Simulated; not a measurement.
Input:

Input:
```yaml
crystal:
  lattice:
    - [7.3116919902, 0.0, 0.0]
    - [0.0, 7.3116919902, 0.0]
    - [0.0, 0.0, 4.3353625481]
  atoms:
    - { symbol: K, position: [0.0, 0.5, 0.5] }
    - { symbol: K, position: [0.5, 0.0, 0.5] }
    - { symbol: Pt, position: [0.0, 0.0, 0.0] }
    - { symbol: Br, position: [0.7647681039, 0.7647681039, 0.0] }
    - { symbol: Br, position: [0.2352318961, 0.2352318961, 0.0] }
    - { symbol: Br, position: [0.2352318961, 0.7647681039, 0.0] }
    - { symbol: Br, position: [0.7647681039, 0.2352318961, 0.0] }
kpoints:
  mp_grid: { grid: [4, 4, 7] }
basis: { xc_grid: 2 }
hamiltonian:
  xc: pbesol
  pseudopotentials: { kind: paw }
scf:
  occupations: { method: gaussian, width: 0.01 }
relax:
  f_tol: 0.002
  max_steps: 60
  cell: { stress_tol: 0.008 }
output: { eigenvalues: true }
```

Output (shortened):

```
Pseudopotential: K, paw, valence charge 9
Pseudopotential: Pt, paw, valence charge 18
Pseudopotential: Br, paw, valence charge 7
Functional definition: PBEsol
Crystal: 7 atoms, lattice volume = 231.772 Å³
Basis set: ecut = 420 eV, 4535 PW (Γ), exchange–correlation on 100×100×60 points (8 copies of the dense FFT grid, shifted against one another)
Bands: 39, of which v1, the nominal top of the filled ones, is band 32 counted from 1 (31 counted from 0)
Symmetry: 16 space group operations
Space group: P4/mmm (ITA 123), of the structure as read, at distance tolerance 6.1e-5 Å
k-points: 24 of 112
SCF iter   1: F=—  HF=-26369.528440 eV  |F-HF|=—  |Δ(HF+E_count)|=         —  Δρ=2.26e-3  dr2=1.31e-2  ethr=1.77e-3  ⟨swp⟩=9.4  Hψ=4639  notcnv=0
preconditioner: auto → Resta (q_TF=auto, 2.202 Å⁻¹)
SCF iter   2: F=—  HF=-26369.528355 eV  |F-HF|=—  |Δ(HF+E_count)|=   8.50e-5  Δρ=1.16e-3  dr2=3.39e-3  ethr=2.04e-5  ⟨swp⟩=3.0  Hψ=1939  notcnv=0  defer=46
SCF iter   3: F=—  HF=-26369.528431 eV  |F-HF|=—  |Δ(HF+E_count)|=   7.64e-5  Δρ=4.21e-4  dr2=7.35e-4  ethr=5.30e-6  ⟨swp⟩=2.4  Hψ=1400  notcnv=0  defer=46
SCF iter   4: F=—  HF=-26369.528346 eV  |F-HF|=—  |Δ(HF+E_count)|=   8.58e-5  Δρ=1.48e-4  dr2=5.85e-5  ethr=1.15e-6  ⟨swp⟩=2.0  Hψ=1358  notcnv=0  defer=46
SCF iter   5: F=—  HF=-26369.528038 eV  |F-HF|=—  |Δ(HF+E_count)|=   3.07e-4  Δρ=4.06e-5  dr2=8.66e-6  ethr=9.15e-8  ⟨swp⟩=2.0  Hψ=1693  notcnv=0  defer=46
SCF iter   6: F=—  HF=-26369.528050 eV  |F-HF|=—  |Δ(HF+E_count)|=   1.15e-5  Δρ=1.18e-5  dr2=7.38e-7  ethr=1.35e-8  ⟨swp⟩=2.0  Hψ=1334  notcnv=0  defer=46
SCF iter   7: F=-26369.528051 eV  HF=-26369.528051 eV  |F-HF|=9.63e-8  |Δ(HF+E_count)|=   1.48e-6  Δρ=2.89e-6  dr2=5.90e-8  ethr=1.56e-10  ⟨swp⟩=11.1  Hψ=5094  notcnv=0
SCF 1 converged in 7 iterations: F = -26369.528051 eV  dr2 = 5.90e-8
relax step   1: F+E_penalty+E_count = -26369.52805146 eV  Δ(F+E_penalty+E_count) = +0.000e0 eV  max|allowed force component| = 1.203e-4 eV/Å  Δτ_max = 0.0000 Å  P = +0.002 GPa  Ω = 231.772 Å³  (7 SCF iters, dr2 threshold 1.00e-7 eV, accepted)
Crystal: 7 atoms, lattice volume = 231.797 Å³
iter 1 solved again at ethr=9.15e-9 eV; its pass at ethr=3.10e-3 eV (dr2=5.86e-6 eV) is discarded
SCF iter   1: F=—  HF=-26369.528075 eV  |F-HF|=—  |Δ(HF+E_count)|=         —  Δρ=3.98e-5  dr2=3.37e-6  ethr=9.15e-9  ⟨swp⟩=3.0  Hψ=5114  notcnv=0
preconditioner: auto → Resta (q_TF=auto, 2.202 Å⁻¹)
SCF iter   2: F=—  HF=-26369.528057 eV  |F-HF|=—  |Δ(HF+E_count)|=   1.88e-5  Δρ=2.13e-5  dr2=5.96e-7  ethr=5.27e-9  ⟨swp⟩=2.0  Hψ=1256  notcnv=0
SCF iter   3: F=—  HF=-26369.528057 eV  |F-HF|=—  |Δ(HF+E_count)|=   5.12e-8  Δρ=1.07e-5  dr2=1.42e-7  ethr=9.31e-10  ⟨swp⟩=2.0  Hψ=1367  notcnv=0
SCF iter   4: F=—  HF=-26369.528057 eV  |F-HF|=—  |Δ(HF+E_count)|=   1.21e-8  Δρ=4.11e-6  dr2=2.43e-8  ethr=2.21e-10  ⟨swp⟩=1.2  Hψ=963  notcnv=0
SCF iter   5: F=—  HF=-26369.528057 eV  |F-HF|=—  |Δ(HF+E_count)|=   7.07e-9  Δρ=7.93e-7  dr2=1.17e-9  ethr=3.79e-11  ⟨swp⟩=2.0  Hψ=1279  notcnv=0
SCF iter   6: F=-26369.528057 eV  HF=-26369.528057 eV  |F-HF|=6.55e-11  |Δ(HF+E_count)|=  8.59e-10  Δρ=9.87e-8  dr2=3.38e-11  ethr=1.00e-12  ⟨swp⟩=5.0  Hψ=3543  notcnv=0
SCF 2 converged in 6 iterations: F = -26369.528057 eV  dr2 = 3.38e-11
relax step   2: F+E_penalty+E_count = -26369.52805656 eV  Δ(F+E_penalty+E_count) = -5.092e-6 eV  max|allowed force component| = 1.434e-5 eV/Å  Δτ_max = 0.0006 Å  P = -0.001 GPa  Ω = 231.797 Å³  energy of the carried Pulay correction = -5.430e-6 eV  (6 SCF …
Crystal: 7 atoms, lattice volume = 231.790 Å³
iter 1 solved again at ethr=9.85e-9 eV; its pass at ethr=3.10e-3 eV (dr2=6.30e-6 eV) is discarded
SCF iter   1: F=—  HF=-26369.528395 eV  |F-HF|=—  |Δ(HF+E_count)|=         —  Δρ=3.96e-5  dr2=4.07e-6  ethr=9.85e-9  ⟨swp⟩=3.0  Hψ=5100  notcnv=0
preconditioner: auto → Resta (q_TF=auto, 2.202 Å⁻¹)
SCF iter   2: F=—  HF=-26369.528058 eV  |F-HF|=—  |Δ(HF+E_count)|=   3.37e-4  Δρ=2.09e-5  dr2=6.48e-7  ethr=6.35e-9  ⟨swp⟩=2.0  Hψ=1264  notcnv=0
SCF iter   3: F=—  HF=-26369.528058 eV  |F-HF|=—  |Δ(HF+E_count)|=   7.60e-8  Δρ=1.06e-5  dr2=1.46e-7  ethr=1.01e-9  ⟨swp⟩=2.0  Hψ=1412  notcnv=0
SCF iter   4: F=—  HF=-26369.528058 eV  |F-HF|=—  |Δ(HF+E_count)|=   8.15e-9  Δρ=3.56e-6  dr2=2.05e-8  ethr=2.28e-10  ⟨swp⟩=1.9  Hψ=1120  notcnv=0
SCF iter   5: F=—  HF=-26369.528058 eV  |F-HF|=—  |Δ(HF+E_count)|=   7.05e-9  Δρ=6.29e-7  dr2=9.93e-10  ethr=3.20e-11  ⟨swp⟩=2.0  Hψ=1244  notcnv=0
SCF iter   6: F=-26369.528058 eV  HF=-26369.528058 eV  |F-HF|=9.46e-11  |Δ(HF+E_count)|=   1.08e-9  Δρ=8.52e-8  dr2=4.90e-11  ethr=1.00e-12  ⟨swp⟩=5.0  Hψ=3692  notcnv=0
SCF 3 converged in 6 iterations: F = -26369.528058 eV  dr2 = 4.90e-11
relax step   3: F+E_penalty+E_count = -26369.52805796 eV  Δ(F+E_penalty+E_count) = -1.405e-6 eV  max|allowed force component| = 6.385e-5 eV/Å  Δτ_max = 0.0005 Å  P = -0.001 GPa  Ω = 231.790 Å³  energy of the carried Pulay correction = -7.953e-6 eV  (6 SCF …
Crystal: 7 atoms, lattice volume = 231.790 Å³
iter 1 solved again at ethr=3.28e-7 eV; its pass at ethr=3.10e-3 eV (dr2=2.10e-4 eV) is discarded
SCF iter   1: F=—  HF=-26369.528412 eV  |F-HF|=—  |Δ(HF+E_count)|=         —  Δρ=4.73e-6  dr2=2.36e-9  ethr=3.28e-7  ⟨swp⟩=4.7  Hψ=7858  notcnv=0
preconditioner: auto → Resta (q_TF=auto, 2.202 Å⁻¹)
SCF iter   2: F=—  HF=-26369.528070 eV  |F-HF|=—  |Δ(HF+E_count)|=   3.42e-4  Δρ=2.43e-6  dr2=6.55e-10  ethr=3.69e-12  ⟨swp⟩=4.2  Hψ=2927  notcnv=0
SCF iter   3: F=—  HF=-26369.528071 eV  |F-HF|=—  |Δ(HF+E_count)|=   6.21e-7  Δρ=1.14e-6  dr2=1.40e-10  ethr=1.02e-12  ⟨swp⟩=2.0  Hψ=1527  notcnv=0
SCF iter   4: F=—  HF=-26369.528071 eV  |F-HF|=—  |Δ(HF+E_count)|=   1.75e-7  Δρ=4.26e-8  dr2=5.14e-12  ethr=1.00e-12  ⟨swp⟩=2.0  Hψ=1512  notcnv=0
SCF iter   5: F=—  HF=-26369.528071 eV  |F-HF|=—  |Δ(HF+E_count)|=  1.02e-10  Δρ=2.08e-8  dr2=2.37e-12  ethr=1.00e-12  ⟨swp⟩=6.4  Hψ=4367  notcnv=0
SCF iter   6: F=-26369.528071 eV  HF=-26369.528071 eV  |F-HF|=3.64e-12  |Δ(HF+E_count)|=  1.82e-11  Δρ=1.37e-8  dr2=7.20e-13  ethr=1.00e-12  ⟨swp⟩=5.4  Hψ=3696  notcnv=0
SCF 4 converged in 6 iterations: F = -26369.528071 eV  dr2 = 7.20e-13
relax step   4: F+E_penalty+E_count = -26369.52807124 eV  Δ(F+E_penalty+E_count) = -1.328e-5 eV  max|allowed force component| = 6.166e-5 eV/Å  Δτ_max = 0.0000 Å  P = -0.001 GPa  Ω = 231.790 Å³  stress off target by 1.83e-3 GPa  SCF on the basis re-selected at …
basis re-selected at this cell: Δ(F+E_penalty+E_count) = -1.328e-5 eV, ΔP =  0.000 GPa vs the last step
the relaxation is at rest under the 16 symmetry operations that the run kept from its start: a minimum is not shown …
SCF converged after 6 iterations
Stability not checked: this state was not tested for a lower state beside it, because too few of the mixer's solves of this state at the end of the SCF gave a …
Free energy (F): -26369.528071 eV
Harris-Foulkes:  -26369.528071 eV  (|F-HF|=3.64e-12)
Internal energy: -26369.528071 eV  (E = F + TS)
E sigma→0 (E₀):  -26369.528071 eV
Fermi energy:    4.039141 eV
--- Per-component energies (eV) ---
  E_band       = -739.743698
  E_kinetic    = 1681.323413
  E_local      = -6252.805190  (includes V_loc(G=0)·N_el)
  E_nonlocal   = 513.380584
  E_hartree    = 2380.204000
  E_xc         = -1573.192483
  E_vxc        = -1044.784325  (∫ρ·V_xc dr)
  E_paw        = -19652.086932  (= ΣΔE_a)
  E_vpaw       = -397.266348  (= ΣTr[D̂ρ^β])
  E_aug_tail   = 0.000173  (compensation charges beyond the density's cutoff)
  E_ewald      = -3467.223470
  E_core_change = 0.871833  (= ΣΔE_core)
  E_smearing   =  0.000000  (= −TS)
  E_closure    = 0.000000  (closes the sum)
  Σ components = -26369.528071   (vs F -26369.528071, Δ=0.00e0)
  [band-id]    e_kinetic+e_local+e_nonlocal+2·e_hartree+e_vxc+e_vpaw+e_augmentation_tail = -739.743691   (vs E_band -739.743698, Δ=6.73e-6)
--- Forces (eV/Å), atoms counted from 1 ---
  atom   1  K      0.00000000     0.00000000     0.00000000
  atom   2  K      0.00000000     0.00000000     0.00000000
  atom   3  Pt     0.00000000     0.00000000     0.00000000
  atom   4  Br    -0.00006166    -0.00006166     0.00000000
  atom   5  Br     0.00006166     0.00006166     0.00000000
  atom   6  Br     0.00006166    -0.00006166     0.00000000
  atom   7  Br    -0.00006166     0.00006166     0.00000000
  max |Σ_I F_I| component: 6.94e-18 eV/Å
--- Stress (GPa, compression-positive) ---
       -0.001177       0.000000       0.000000
        0.000000      -0.001177       0.000000
        0.000000       0.000000      -0.001832
  P = ⅓ Tr σ = -0.0014 GPa (-0.014 kbar)
--- Band table (eV; the first three rows and the last of 24) ---
  k-point 0: bands = ["-93.6884", "-48.2291", "-48.2291", "-47.2720", "-25.5310", "-25.5297", "-11.4046", "-10.9547", "-10.9547", "-10.7711", "-9.1158", "-9.1158", "-9.0734", "-9.0636", "-8.9943", "-8.9943", "-1.9036", "-1.0942", "-1.0691", "0.0645", …
  k-point 1: bands = ["-93.6884", "-48.2291", "-48.2291", "-47.2721", "-25.5300", "-25.5288", "-11.4097", "-10.9314", "-10.9314", "-10.7618", "-9.1118", "-9.1118", "-9.0868", "-9.0654", "-9.0154", "-9.0154", "-1.8797", "-1.0889", "-1.0161", "0.0647", …
  k-point 2: bands = ["-93.6884", "-48.2291", "-48.2291", "-47.2723", "-25.5279", "-25.5268", "-11.4214", "-10.8766", "-10.8766", "-10.7407", "-9.1382", "-9.1037", "-9.1037", "-9.0647", "-9.0647", "-9.0463", "-1.8253", "-1.0765", "-0.8973", "0.0644", …
  k-point 23: bands = ["-93.6884", "-48.2291", "-48.2291", "-47.2725", "-25.5257", "-25.5257", "-11.2361", "-10.8955", "-10.8955", "-10.8644", "-9.1193", "-9.1072", "-9.0993", "-9.0840", "-9.0744", "-9.0744", "-1.4444", "-1.3132", "-0.5965", "0.1158", …
--- Relaxed structure (3 steps of the walk, 3 accepted, 1 SCFs on fresh bases) ---
  F+E_penalty+E_count = -26369.52807124 eV   max|allowed force component| = 6.166e-5 eV/Å   (the final SCF, on the basis selected at the relaxed cell)
  cell:  # Å, volume = 231.7896 Å³
    - [7.315181368282616, 0.0, 0.0]
    - [0.0, 7.315181368282616, 0.0]
    - [0.0, 0.0, 4.331554209140782]
  atoms:
    - { symbol: K, position: [0.0, 0.49999999999999994, 0.5] }
    - { symbol: K, position: [0.49999999999999994, 0.0, 0.5] }
    - { symbol: Pt, position: [0.0, 0.0, 0.0] }
    - { symbol: Br, position: [0.764871876878204, 0.764871876878204, 0.0] }
    - { symbol: Br, position: [0.23512812312179596, 0.23512812312179596, 0.0] }
    - { symbol: Br, position: [0.23512812312179596, 0.764871876878204, 0.0] }
    - { symbol: Br, position: [0.764871876878204, 0.23512812312179596, 0.0] }
```

Cost: very roughly 50 core-seconds on shared cores.

The first step of the workflow began from a Materials Project structure, measured or hypothetical; the Crystallography Open Database copy checked does not list it. Its standing as an ambient phase is unchecked. Symmetry was held in the PBEsol relaxation; its stability against distortions is not shown here. No spin polarisation was allowed. Spin–orbit coupling is left out wherever it is not named.

Potentials: the later of the program's two PAW sets.

The program is a plane-wave DFT code.
